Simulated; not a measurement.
The end point of a relaxation of P2W. These are PBEsol (plane waves to 420 eV, PAW, scalar-relativistic) values and carry that method's errors.

```xyz
6
Lattice="4.2284 -1.5738 0.0000 4.2284 1.5738 0.0000 -3.6366 0.0000 6.5012" Properties=species:S:1:pos:R:3 pbc="T T T"
P      1.0823     0.0000     0.1604
P      3.7380     0.0000     6.3409
P      1.1884     0.0000     3.9045
P      3.6319     0.0000     2.5967
W      6.0555     0.0000     1.9103
W     -1.2352     0.0000     4.5909
```

Task: Determine the symmetry and give the standard cell with its independent sites.

Result: Space group C2/m (No. 12); a = 8.4569 Å, b = 3.1477 Å, c = 7.4492 Å, α = γ = 90.00°, β = 119.22°

```tsv
atom	site	symmetry	x	y	z
P	4i	m	0.1386	0.0000	0.0247
P	4i	m	0.3988	0.0000	0.6006
W	4i	m	0.1576	0.0000	0.7062
```

Task: Give the shortest distances between elements (the closest pairs, up to four, under 3.6 Å).

Result: P–P 2.19 Å; P–W 2.46 Å; W–W 2.92 Å.

```yaml
volume_per_atom: 14.42 Å³
band_gap: no gap (metallic)
Density of states at the Fermi level: about 0.26 states/eV/atom (0.05 eV Fermi–Dirac broadening, 16×16×7 k-mesh)
```

No spin polarisation in the result.

The run could not lose the symmetry of its start.
